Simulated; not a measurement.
Level of theory: DFT, PBEsol, scalar-relativistic, collinear spin; plane waves to 420 eV with PAW datasets, 8×8×8 k-mesh, Gaussian smearing of 0.05 eV. The datasets are the program's generated set soft_2.

A crystal of composition KXTe2, relaxed at this level of theory, gives this pattern between 10° and 80°.

Cu Kα1 powder pattern (kinematic, no thermal factors).
2θ (°) (relative intensity): 10.91 (63), 23.17 (17), 27.22 (100), 29.41 (3), 34.62 (22), 37.55 (37), 40.17 (37), 41.75 (16), 43.91 (1), 44.71 (6), 46.88 (3), 47.29 (13), 49.21 (20), 54.05 (6), 56.16 (12), 56.77 (3), 58.16 (1), 61.65 (14), 63.41 (3), 63.74 (5), 65.33 (17), 65.98 (4), 69.44 (6), 71.28 (11), 71.82 (9), 73.00 (6), 74.08 (3), 78.08 (6), 78.69 (4)

Task: Which lattice and cell does the pattern come from?

Result: Trigonal, space group R-3m (No. 166), a = 4.486 Å, b = 4.486 Å, c = 24.304 Å, α = 90.00°, β = 90.00°, γ = 120.00°. The line positions fix the lattice at most, not the space group, and lines under 1 % of the strongest aren't listed; this is the group of the computed cell.

A compound KXTe2 has these computed properties.

| Item | Value |
| --- | --- |
| Band gap | 0.72 eV |
| Smallest direct gap | 0.81 eV (over both spins) |
| Magnetic state | ferromagnetic (the only order tried) |
| Site spin moments | X 6.74 μB |
| Spin moment of the cell | 7.00 μB |
| f electrons (orthogonalised atomic orbitals) | X 7.21 |

Sites: K on 3b, X on 3a, Te on 6c.

Task: Which element is X?
A. Ac
B. Th
C. Cm
D. Pa

Result: C. X is Cm, so the compound is KCmTe2.

The structure was built from a prototype; whether the compound forms in it isn't claimed.

Semilocal functionals without a U place occupied f levels too high and empty ones too low, so gaps that touch them come out too small. Spin–orbit coupling, which matters for such heavy elements, is left out. The run wasn't fully tested for a lower electronic state. Site moments are of spin, integrated over atomic spheres. Only parallel moments were tried, so the real magnetic order may be another.

Run time: the run behind this (4 atoms in its input, 2 SCF iterations) took 37 s on 4 threads (processor not recorded). The program was a development build.
